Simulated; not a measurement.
## V₂O₅ and its competing phases

Level of theory: DFT PBE, scalar-relativistic, plane waves, PAW. All cells share a 420 eV cutoff and Γ-centred k meshes spaced at most about 0.3 Å⁻¹ (2π included). No spin polarisation.

The zero of energy is the elements' standard structures at the same level (O₂ as a molecule); no fitted shifts are applied.

These are static total energies at zero pressure. Weakly bound directions are ill-defined at this level, which has no dispersion term (Pmmn), and this can change margins and order among such cells. No Hubbard U is applied to the 3d shell of V.

The competitors are the elements and 10 reference phases of this chemical system (from databases or known types, among them V2O3, V2O5, V3O5, V4O7, V5O9, V6O11, V6O13, V7O13), relaxed at the same level; some compounds that the Crystallography Open Database lists (V3O8, V4O9, V7O3, V8O15, V9O17) aren't among them, so the margin is a lower bound.

The candidate was reached from: 5-connected net, bridging atoms on its edges, bridges bent.

```
CELL_PARAMETERS angstrom
6.06785 0.00000 0.00000
-3.03392 5.25491 0.00000
0.00000 0.00000 3.65442
ATOMIC_POSITIONS crystal
V 0.33333 0.66667 0.50000
V 0.66667 0.33333 0.50000
O 0.33333 0.66667 0.00000
O 0.00000 0.55429 0.50000
O 0.44571 0.44571 0.50000
O 0.55429 0.00000 0.50000
O 0.66667 0.33333 0.00000
```

Q: Is it stable, and against what?

A: Not the lowest form: another structure of the same formula lies lower. Its formation energy is -2.141 eV/atom. The lowest competing phase at this composition is this:

```csv
phase,space group,source,share of atoms,ΔE_f (eV/atom)
V2O5,Pmmn (No. 59),COD,1.0000,-2.293
```

The candidate lies 152 meV/atom above this phase. Its margin to the true hull is at least that. The candidate matches no cell in the subsets of the Crystallography Open Database and the Materials Project at hand. Checks: imaginary modes on a 1×1×2 q mesh (to 747i cm⁻¹). So it is a saddle point, neither stable nor metastable.
